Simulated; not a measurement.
# Mg started in the widest void in zincblende ZnS, 65 atoms, charge 0

Level of theory: DFT, PBEsol, PAW, plane waves.

Command:

```sh
dft run in.yaml --threads 4 --pin off --max-ram 61750MiB --runs-dir r --events-out ev --progress --plain --backend cuda --devices 0, --max-vram 37GiB
```

The input less its lattice and atoms:

```yaml
crystal:
  symmetry: { detect: false }
kpoints:
  mp_grid: { grid: [1, 1, 1], shift: [0.25, 0.25, 0.25] }
hamiltonian:
  xc: pbesol
scf:
  occupations: { method: fermi_dirac, width: 0.01 }
relax:
  f_tol: 0.03
  max_steps: 80
  escape_saddle: false
  adjacent_minimum: "off"
output:
  forces: true
  eigenvalues: true
  populations: true
```

Start:

```xyz
65
Lattice="10.7125 0.0000 0.0000 0.0000 10.7125 0.0000 0.0000 0.0000 10.7125" Properties=species:S:1:pos:R:3 pbc="T T T"
Zn    0.0229   10.6998    0.0010
Zn    0.0003   10.6919    5.3840
Zn   10.6908    5.3488   10.6964
Zn    0.0041    5.3512    5.3648
Zn    5.3287   10.6682   10.6971
Zn    5.3750    0.0150    5.3879
Zn    5.3681    5.3669   10.7117
Zn    5.3276    5.3957    5.3475
Zn    2.6560    2.6666    0.0082
Zn    2.7032    2.6541    5.3371
Zn    2.6410    8.0353    0.0097
Zn    2.6472    8.0215    5.3828
Zn    8.0064    2.7135   10.6829
Zn    8.0665    2.6811    5.3500
Zn    8.0220    8.0579    0.0067
Zn    8.0516    8.0555    5.3912
Zn    2.6533   10.6894    2.6509
Zn    2.7042    0.0129    8.0772
Zn    2.6813    5.3652    2.6908
Zn    2.6902    5.3817    8.0331
Zn    8.0212    0.0087    2.6712
Zn    8.0111    0.0306    8.0677
Zn    8.0400    5.3653    2.6865
Zn    8.0279    5.3449    8.0186
Zn   10.7032    2.6755    2.6643
Zn   10.7025    2.6948    8.0307
Zn   10.6973    8.0578    2.6721
Zn   10.7090    8.0011    7.9985
Zn    5.3455    2.6658    2.6697
Zn    5.3556    2.7144    8.0387
Zn    5.3529    8.0420    2.6532
Zn    5.3485    8.0112    8.0474
S     1.3444    1.3424    1.3573
S     1.3400    1.3777    6.7132
S     1.3298    6.6825    1.3891
S     1.3420    6.6715    6.7250
S     6.6615    1.3198    1.3183
S     6.7102    1.3664    6.6889
S     6.7198    6.6791    1.3051
S     6.6709    6.6999    6.7129
S     4.0228    4.0119    1.3472
S     3.9815    4.0299    6.6838
S     3.9941    9.3876    1.3487
S     4.0198    9.3539    6.6703
S     9.3546    4.0145    1.3167
S     9.3652    4.0179    6.6710
S     9.3508    9.3631    1.3285
S     9.3649    9.3589    6.6788
S     4.0320    1.3262    4.0619
S     3.9995    1.3151    9.3602
S     4.0438    6.7118    4.0088
S     4.0033    6.6870    9.3657
S     9.3549    1.3315    4.0183
S     9.3511    1.3118    9.3711
S     9.3815    6.6962    4.0243
S     9.3805    6.6918    9.3458
S     1.3533    3.9967    4.0524
S     1.3134    4.0128    9.3448
S     1.3433    9.3700    4.0050
S     1.3024    9.3791    9.3543
S     6.7357    4.0161    4.0269
S     6.6776    4.0057    9.3626
S     6.7191    9.3484    3.9980
S     6.6784    9.3983    9.3898
Mg    5.3452    5.3270    8.0403
```

Steps:

```
 step  energy less the first (eV)  largest force component (eV/Å)
start                       0.000                           1.718
    1                      -0.917                           0.902
    2                      -1.250                           0.095
    3                      -1.255                           0.102
    4                      -1.260                           0.094
    5                      -1.264                           0.022
    6                      -1.264                           0.022
```

A structure on the way, about -1.25 eV from the start:

```xyz
65
Lattice="10.7125 0.0000 0.0000 0.0000 10.7125 0.0000 0.0000 0.0000 10.7125" Properties=species:S:1:pos:R:3 pbc="T T T"
Zn   10.7083   10.7114    0.0045
Zn    0.0049    0.0072    5.3509
Zn    0.0004    5.3578    0.0196
Zn   10.7083    5.3562    5.3405
Zn    5.3517    0.0040    0.0187
Zn    5.3524   10.7107    5.3418
Zn    5.3559    5.3513    0.1400
Zn    5.3568    5.3620    5.2065
Zn    2.6666    2.6699    0.0157
Zn    2.5958    2.6005    5.2771
Zn    2.5740    8.1007    0.0686
Zn    2.6646    8.0468    5.3490
Zn    8.0978    2.5808    0.0673
Zn    8.0431    2.6682    5.3501
Zn    8.0324    8.0356    0.0027
Zn    8.1001    8.1043    5.2564
Zn    2.6685    0.0087    2.6866
Zn    2.6587   10.7113    8.0361
Zn    2.6583    5.3572    2.6757
Zn    2.5251    5.3661    8.0437
Zn    8.0342   10.7122    2.6763
Zn    8.0475    0.0053    8.0373
Zn    8.0478    5.3584    2.6826
Zn    8.1711    5.3440    8.0440
Zn    0.0058    2.6701    2.6849
Zn   10.7073    2.6614    8.0343
Zn   10.7080    8.0364    2.6779
Zn   10.7118    8.0510    8.0355
Zn    5.3503    2.6610    2.6757
Zn    5.3664    2.5341    8.0485
Zn    5.3517    8.0507    2.6807
Zn    5.3476    8.1757    8.0370
S     1.3298    1.3326    1.3428
S     1.3257    1.3295    6.7018
S     1.3171    6.6872    1.3596
S     1.3063    6.7144    6.6698
S     6.6833    1.3219    1.3587
S     6.7097    1.3120    6.6699
S     6.7114    6.7138    1.3710
S     6.7411    6.7468    6.6267
S     3.9907    3.9942    1.3687
S     3.9626    3.9760    6.6516
S     4.0034    9.3821    1.3473
S     3.9887    9.4019    6.6711
S     9.3782    4.0083    1.3495
S     9.3979    3.9927    6.6710
S     9.3684    9.3718    1.3390
S     9.3773    9.3834    6.6869
S     4.0201    1.3290    4.0090
S     3.9868    1.3129    9.3919
S     3.9863    6.7156    3.9898
S     3.9451    6.7468    9.4229
S     9.3728    1.3331    4.0122
S     9.3888    1.3219    9.3658
S     9.3885    6.6869    4.0009
S     9.4011    6.7138    9.3931
S     1.3248    4.0233    4.0065
S     1.3064    3.9902    9.3928
S     1.3291    9.3773    4.0116
S     1.3169    9.3922    9.3649
S     6.7115    3.9888    3.9891
S     6.7438    3.9529    9.4268
S     6.6827    9.3927    3.9991
S     6.7104    9.4062    9.3940
Mg    5.3620    5.3635    8.0430
```

End:

```
Zn S Mg
1.0
    10.71254    0.00000    0.00000
     0.00000   10.71254    0.00000
     0.00000    0.00000   10.71254
Zn S Mg
32 32 1
Direct
  0.99966 0.99998 0.00103
  0.00029 0.00073 0.49969
  0.99916 0.49979 0.00227
  0.99943 0.50005 0.49826
  0.49943 0.99956 0.00225
  0.49984 0.99966 0.49831
  0.49962 0.50013 0.01335
  0.50068 0.50108 0.48467
  0.24872 0.24902 0.00145
  0.24264 0.24309 0.49310
  0.24023 0.75682 0.00686
  0.24871 0.75148 0.49915
  0.75647 0.24060 0.00694
  0.75109 0.24900 0.49912
  0.75039 0.75075 0.00083
  0.75639 0.75676 0.49078
  0.24924 0.00070 0.25079
  0.24787 0.99967 0.75022
  0.24781 0.50001 0.24994
  0.23423 0.50094 0.75102
  0.75059 0.99996 0.25018
  0.75185 0.99962 0.74983
  0.75189 0.49983 0.24973
  0.76281 0.50031 0.74978
  0.00029 0.24961 0.25081
  0.99936 0.24825 0.75012
  0.99956 0.75102 0.25012
  0.99927 0.75227 0.74990
  0.49974 0.24823 0.24986
  0.50051 0.23463 0.75097
  0.49956 0.75230 0.24979
  0.49978 0.76307 0.74991
  0.12422 0.12459 0.12572
  0.12410 0.12441 0.62581
  0.12259 0.62418 0.12669
  0.12159 0.62733 0.62250
  0.62381 0.12296 0.12666
  0.62691 0.12199 0.62256
  0.62636 0.62678 0.12745
  0.62876 0.62906 0.61772
  0.37255 0.37294 0.12746
  0.37168 0.37217 0.62197
  0.37356 0.87566 0.12581
  0.37256 0.87738 0.62301
  0.87534 0.37393 0.12581
  0.87703 0.37294 0.62300
  0.87471 0.87513 0.12514
  0.87536 0.87570 0.62403
  0.37538 0.12440 0.37453
  0.37211 0.12197 0.87737
  0.37202 0.62733 0.37200
  0.36724 0.62906 0.87922
  0.87530 0.12457 0.37463
  0.87624 0.12299 0.87427
  0.87625 0.62420 0.37310
  0.87696 0.62675 0.87679
  0.12399 0.37569 0.37445
  0.12160 0.37245 0.87738
  0.12419 0.87568 0.37465
  0.12262 0.87658 0.87430
  0.62691 0.37244 0.37206
  0.62886 0.36775 0.87924
  0.62386 0.87658 0.37310
  0.62636 0.87727 0.87676
  0.50130 0.50162 0.75186
```

Self-consistency was reached.

Time: 15 s of wall time on one NVIDIA H100 with 4 processor threads, on a host shared with other runs; peak host memory 1.4 GiB.

**Question.** How much energy did the relaxation gain, and which atom moved most?

**Answer.** 1.26 eV in 6 steps, from a start with small random displacements (neighbours that lie too close to an added atom are first pushed off); atom 30 (Zn) moved 0.20 Å, the median atom 0.05 Å (drift of the whole cell removed).

The run had no spin, and a state with a moment may lie lower. The one k point has no symmetry partners, which can distort the end along one axis.
